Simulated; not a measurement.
SiO2:
```xyz
6
Lattice="0.0000 3.7149 3.7149 3.7149 0.0000 3.7149 3.7149 3.7149 0.0000" Properties=species:S:1:pos:R:3 pbc="T T T"
Si     5.5724     5.5724     5.5724
Si     3.7149     3.7149     3.7149
O      2.7862     2.7862     4.6436
O      2.7862     4.6436     2.7862
O      4.6436     4.6436     4.6436
O      4.6436     2.7862     2.7862
```

Cartesian axes are those of the cell as given.

### Question
Give the high-frequency dielectric tensor and the Born effective charge tensors of the independent atoms from DFPT, plane-wave PAW PBEsol.

### Answer

ε∞:
```
2.09  0.00  0.00
0.00  2.09  0.00
0.00  0.00  2.09
```
Z* of atom 1 (Si), rows: field, columns: displacement, in e:
```
3.48  0.00  0.00
0.00  3.48  0.00
0.00  0.00  3.48
```
Z* of atom 3 (O), rows: field, columns: displacement, in e:
```
-1.74  -0.75   0.75
-0.75  -1.74   0.75
 0.75   0.75  -1.74
```

Space group Fd-3m. This is a known high-temperature phase of the composition, computed here at zero pressure and temperature. The cell was relaxed with PBEsol under the symmetry of its start. At this level the phase is dynamically unstable (imaginary phonons).

Potentials: the later of the program's two PAW sets.
